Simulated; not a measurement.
A starting guess for Si$_{2}$W:

```xyz
3
Lattice="-1.6125 1.6125 3.9467 1.6125 -1.6125 3.9467 1.6125 1.6125 -3.9467" Properties=species:S:1:pos:R:3 pbc="T T T"
W      0.0000     0.0000     0.0000
Si     0.0000     0.0000     2.6466
Si     0.0000     0.0000     5.2467
```

Task: What pressure and largest force component does DFT-PBEsol with PAW potentials find here?

Result: -5.2 GPa and 0.02 eV/Å.

Task: Cell and atoms are relaxed under the start's symmetry. What changes?

Result: The volume shrinks by 2.3 % and the energy changes by -6 meV/atom; space group I4/mmm. Structure at the end of this first relaxation, on a coarse k-mesh:
```xyz
3
Lattice="-1.6017 1.6017 3.9067 1.6017 -1.6017 3.9067 1.6017 1.6017 -3.9067" Properties=species:S:1:pos:R:3 pbc="T T T"
W      0.0000     0.0000     0.0000
Si     0.0000     0.0000     2.6152
Si     0.0000     0.0000     5.1982
```

Symmetry was held in the PBEsol relaxation. No spin polarisation was allowed. Spin–orbit coupling is left out wherever it is not named.

Potentials: the later of the program's two PAW sets.
